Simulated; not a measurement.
Two-dimensional Zr, first-principles data

Zr:
```yaml
crystal:
  lattice:
    - [5.57414, 0.00000, 0.00000]
    - [0.00000, 5.57414, 0.00000]
    - [0.00000, 0.00000, 26.00000]
  atoms:
    - { symbol: Zr, position: [0.18187, 0.68187, 0.50000] }
    - { symbol: Zr, position: [0.81813, 0.31813, 0.50000] }
    - { symbol: Zr, position: [0.31813, 0.18187, 0.50000] }
    - { symbol: Zr, position: [0.68187, 0.81813, 0.50000] }
```
The layer is periodic in x and y and isolated along z.

Method: DFT-PBE with PAW potentials. Lattice and atoms are relaxed at this level; other levels are named.

**Structure**

```json
{
  "In-plane lattice": "a = 5.574 Å",
  "distance_between_the_outermost_nuclei": "0.00 Å"
}
```

**Electronic structure**

```json
{
  "electronic_character": "metallic",
  "work_function": "4.14 eV",
  "Gap with spin–orbit coupling": "none"
}
```

Space group P4/mbm. The layer was typed in or built on a layer type; whether it exists free-standing was not checked. It is flat by the symmetry kept. The PBE relaxation kept the symmetry of its start; whether a distortion lowers the energy is not shown. The run is not spin-polarised. Spin–orbit coupling is left out wherever it is not named.

Potentials: the later of the program's two PAW sets.
